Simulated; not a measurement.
One crystal and one scan (energy against volume) at two levels, PBE (plane waves to 420 eV, PAW, scalar-relativistic) and r2SCAN (plane waves to 500 eV, PAW, scalar-relativistic), each from its own relaxed cell and on its own mesh.

The crystal is ZrSiO4 (zircon type, space group I4_1/amd); the cell is scaled evenly about its relaxed volume V₀.

E stands for the smeared free energy. The PAW data are the program's earlier set. ZrSiO4 is run without spin polarisation. ZrSiO4 was relaxed with its symmetry unable to fall. With the shape held, the modulus is that of even scaling; a crystal free to change shape is softer. Both scans cover V/V₀ from 0.840 to 1.160.

```json
[
 {"quantity": "Lattice constant a (Å)", "run 1": "6.623", "run 2": "6.678"},
 {"quantity": "Lattice constant c (Å)", "run 1": "5.989", "run 2": "6.024"},
 {"quantity": "Relaxed volume (Å³/atom)", "run 1": "10.95", "run 2": "11.19"},
 {"quantity": "Band gap of the relaxed cell, no spin-orbit coupling (eV)", "run 1": "5.25", "run 2": "4.61"},
 {"quantity": "Pressure at the smallest volume (GPa)", "run 1": "58.3", "run 2": "53.2"},
 {"quantity": "Energy cost of the largest compression (meV/atom)", "run 1": "273.4", "run 2": "254.6"},
 {"quantity": "Energy cost of the largest expansion (meV/atom)", "run 1": "152.6", "run 2": "140.6"},
 {"quantity": "Bulk modulus at fixed cell shape B₀ (third-order Birch-Murnaghan fit) (GPa)", "run 1": "228.3", "run 2": "206.7"},
 {"quantity": "Pressure for 5 % compression (fit) (GPa)", "run 1": "13.1", "run 2": "11.9"}
]
```

Problem. Which run is which level?

Solution. Run 2 is PBE, run 1 is r2SCAN. PBE gives the higher value for: lattice constant a; lattice constant c; relaxed volume. PBE gives the lower value for: band gap of the relaxed cell, no spin-orbit coupling; pressure at the smallest volume; energy cost of the largest compression; energy cost of the largest expansion; bulk modulus at fixed cell shape B₀; pressure for 5 % compression. Neither level is exact: the differences show how much the result hangs on the functional.

(A scan under strain: stresses follow from slopes of the energy per volume, elastic moduli from its curvatures.)
